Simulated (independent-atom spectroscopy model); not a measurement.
## Electron backscattering and penetration of PrRu₂

Material: PrRu₂, density 10.288 g/cm³ (from a cell in the Crystallography Open Database). Simulated by single-scattering Monte Carlo in a thick homogeneous target (6000 tracks per energy, so values carry statistical noise): Dirac partial-wave elastic cross sections of free atoms and continuous slowing down by the Joy-Luo formula, without straggling or secondary electrons. Tracks are followed down to 3 % of the beam energy or 100 eV, whichever is larger.

Beam tilt 60° from the normal.

| beam (keV) | backscatter coefficient | mean exit energy / beam energy | depth holding 99 % of tracks (nm) | median deposition depth (nm) | radius holding 90 % of exits (nm) |
| --- | --- | --- | --- | --- | --- |
| 2 | 0.55 | 0.74 | 26 | 5.7 | 15 |
| 7 | 0.57 | 0.78 | 160 | 39 | 94 |
| 15 | 0.59 | 0.81 | 530 | 140 | 300 |

Run: 0.58 s of CPU time on 1 thread of Intel(R) Xeon(R) Processor @ 2.60GHz (shared host), peak memory 0.87 GiB.
